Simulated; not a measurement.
A distorted cell of ZrSe₂ (CdI2 type):

```
ZrSe2
1.0
    3.73508     0.00000     0.00000
   -1.86754     3.23468     0.00000
    0.00000     0.00000     6.03154
Zr Se
1 2
Direct
  0.00000   0.00000   0.00000
  0.33333   0.66667   0.26507
  0.76342   0.40416   0.73493
```

Level of theory: PBE-D3(BJ) (plane waves to 420 eV, PAW, scalar-relativistic). k mesh 12×12×6 (Γ-centred), Fermi-Dirac smearing 0.05 eV. The energy includes the smearing's −TS. Stress and pressure are positive under compression. With partly filled bands, energies and forces of such displacements shift with the k mesh and the smearing. At this level the bands of ZrSe2 touch or barely overlap; measurements give the solid a gap. ZrSe2 is run without spin polarisation. ZrSe2 was relaxed with its symmetry unable to fall.

Predict the force on every atom, in eV/Å.


| atom | Fx | Fy | Fz |
|---|---|---|---|
| Zr1 | -0.015 | 0.405 | 0.569 |
| Se2 | 0.459 | 0.494 | 0.017 |
| Se3 | -0.444 | -0.899 | -0.586 |

Give the stress tensor in GPa and the pressure.


```
   -0.8     -1.5      2.6
   -1.5      2.5      4.5
    2.6      4.5      2.4
```
The pressure, a third of the trace, is 1.4 GPa.

In it atom 3 sits (0.229, 0.229, 0.000) Å away from its relaxed site. What is its energy relative to the relaxed cell?

164 meV/cell.

(A displaced cell: forces are minus the slopes of the energy, force constants its curvatures, and phonons follow from these.)
